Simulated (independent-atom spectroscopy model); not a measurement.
Sr₂EuNbCu₂O₈: ion backscattering

Material: Sr₂EuNbCu₂O₈, density 6.223 g/cm³ (from a DFT-relaxed cell). Simulated ion backscattering from a thin film (Rutherford cross sections with L'Ecuyer screening, mean atomic weights, no energy loss or resonances); ideal resolution, and atoms about as light as the ion give no peak.

Conditions: 0.3 MeV ¹H ions, scattering angle 165°.

```tsv
energy (keV)	assignment	relative intensity	kinematic factor	cross section (b/sr)
234.1	O	13.3	0.7805	0.944
281.9	Cu	43.5	0.9396	12.3
286.7	Sr	74.3	0.9558	21.1
287.5	Nb	43.1	0.9583	24.5
292.3	Eu	100.0	0.9743	56.7
```
